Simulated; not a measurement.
MgF2:
```
MgF2
1.0
    4.95397     0.00000     0.00000
    0.00000     4.95397     0.00000
    0.00000     0.00000     4.95397
Mg F
4 8
Direct
  0.00000   0.50000   0.50000
  0.50000   0.50000   0.00000
  0.50000   0.00000   0.50000
  0.00000   0.00000   0.00000
  0.34011   0.15989   0.84011
  0.65989   0.84011   0.15989
  0.15989   0.84011   0.34011
  0.84011   0.15989   0.65989
  0.84011   0.34011   0.15989
  0.15989   0.65989   0.84011
  0.65989   0.65989   0.65989
  0.34011   0.34011   0.34011
```

Relaxed with PBEsol.

**Question.** Give the optical modes at the zone centre with their infrared activity from DFPT, the unnamed program at the PBEsol level (PAW).

**Answer.** Transverse frequencies, without the LO–TO term; a row sums one degenerate level.

| ω (cm⁻¹) | degeneracy | IR ((D/Å)²/amu) | activity | symmetry |
|---|---|---|---|---|
| 117 | 3 | 10.17 | IR | Tu |
| 181 | 1 | 0.00 | IR-inactive | Ag |
| 229 | 3 | 0.00 | IR-inactive | Tg |
| 232 | 1 | 0.00 | IR-inactive | Au |
| 254 | 2 | 0.00 | IR-inactive | Eu |
| 273 | 2 | 0.00 | IR-inactive | Eg |
| 275 | 3 | 6.13 | IR | Tu |
| 301 | 1 | 0.00 | IR-inactive | Au |
| 351 | 3 | 44.71 | IR | Tu |
| 362 | 3 | 0.00 | IR-inactive | Tg |
| 410 | 3 | 14.15 | IR | Tu |
| 427 | 3 | 0.00 | IR-inactive | Tg |
| 435 | 2 | 0.00 | IR-inactive | Eu |
| 452 | 3 | 5.26 | IR | Tu |

**Question.** How high does the top mode go among those that the LO–TO term moves?

**Answer.** 590 cm⁻¹ for q along x.

Space group Pa-3. The first step of the workflow began from a Materials Project structure, measured or hypothetical; the Crystallography Open Database copy checked does not list it. It is not the phase usual at ambient conditions (space group No. 136). Symmetry was held in the PBEsol relaxation; its stability against distortions is not shown here.

Potentials: the later of the program's two PAW sets.
